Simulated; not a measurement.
The relaxed structure here is a generated cell of TaAs: the first start was made by placing the elements on the sites of a structure type, and the end was not matched to a known phase here, so it may be hypothetical. Known forms of TaAs include space group No. 109.

A relaxed structure of TaAs. Space group Pm-3m (No. 221), CsCl type. Calculation: r2SCAN (plane waves to 500 eV, PAW, scalar-relativistic).

```cif
data_AsTa
_chemical_formula_sum 'Ta1 As1'
_space_group_name_H-M_alt 'P 1'
_space_group_IT_number 1
_cell_length_a 3.19872
_cell_length_b 3.19872
_cell_length_c 3.19872
_cell_angle_alpha 90.000
_cell_angle_beta 90.000
_cell_angle_gamma 90.000
loop_
_space_group_symop_operation_xyz
  'x, y, z'
loop_
_atom_site_label
_atom_site_type_symbol
_atom_site_fract_x
_atom_site_fract_y
_atom_site_fract_z
_atom_site_occupancy
Ta1 Ta 0.00000 0.00000 0.00000 1
As1 As 0.50000 0.50000 0.50000 1
```

```json
{
  "volume_per_atom": "16.36 Å³",
  "density": "12.98 g/cm³",
  "band_gap": "no gap (metallic)",
  "Density of states at the Fermi level": "about 0.43 states/eV/atom (0.05 eV Fermi–Dirac broadening, 15×15×15 k-mesh)",
  "shortest_distances": "As–Ta 2.77 Å; Ta–Ta 3.20 Å; As–As 3.20 Å",
  "k-mesh": "15×15×15"
}
```

Band energies at high-symmetry points (eV from the Fermi level; labels of this space group; no spin-orbit coupling), from −5 eV up to 2.0 eV:

| point | energies |
|---|---|
| Γ | -3.29 -3.29 -0.10 -0.10 -0.10 |
| X | -2.47 -2.47 -2.26 |
| M | -3.42 0.20 0.20 1.97 |
| R | – |

No spin polarisation in the result.

The run could not lose the symmetry of its start: the end is stationary, and may be a saddle point rather than a minimum.

All atoms sit on sites fixed by symmetry, so only the cell could relax.
